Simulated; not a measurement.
Ta2N (anti-CdI2 type)

```
CELL_PARAMETERS angstrom
      3.07453     0.00000     0.00000
     -1.53726     2.66262     0.00000
      0.00000     0.00000     4.85200
ATOMIC_POSITIONS crystal
  N  0.00000 0.00000 0.00000
  Ta 0.33333 0.66667 0.25619
  Ta 0.66667 0.33333 0.74381
```

In each cell atom 1 (N, nearest neighbour Ta at 2.167 Å; its periodic images, 3.1 Å or more away, move with it) moves by s·(0.577, 0.577, 0.577) (along Cartesian [111]), the rest being held.

All values below come from PBE-D3(BJ) (plane waves to 420 eV, PAW, scalar-relativistic). k mesh 14×14×8 (Γ-centred), Fermi-Dirac smearing 0.05 eV. Energies are smeared free energies. Left out: 4 of 11 points, with atoms too close for the PAW data. With partly filled bands, energies and forces of such displacements shift with the k mesh and the smearing. Spin-orbit coupling is left out, though Ta is heavy. Ta2N is run without spin polarisation. Ta2N was placed on the CdI2 prototype; in this space group it isn't among the measured cells at hand, so whether it has been observed is unchecked. Ta2N was relaxed with its symmetry unable to fall. The PAW data are the program's earlier set. The zero of ΔE is the undisplaced structure. The last digit holds for this mesh only.

```csv
s (Å),ΔE (meV/cell)
-0.390,1085.8
-0.260,484.0
-0.130,122.4
0.000,0.0
0.130,122.4
0.260,484.0
0.390,1085.8
```

Problem. What force constant k = d²E/ds² at s = 0 does the table give?

Solution. 15 eV/Å². It is the second difference of the nearest points, corrected with the next pair.

Problem. With k = 14.54 eV/Å² from the forces, is the well harmonic out to s = 0.390 Å?

Solution. ½ks² = 1106 meV/cell against the computed 1086 meV/cell, so the well is close to harmonic there.

(For displaced atoms, the force is minus the slope of the energy, and its curvature is a force constant, which sets phonon frequencies.)
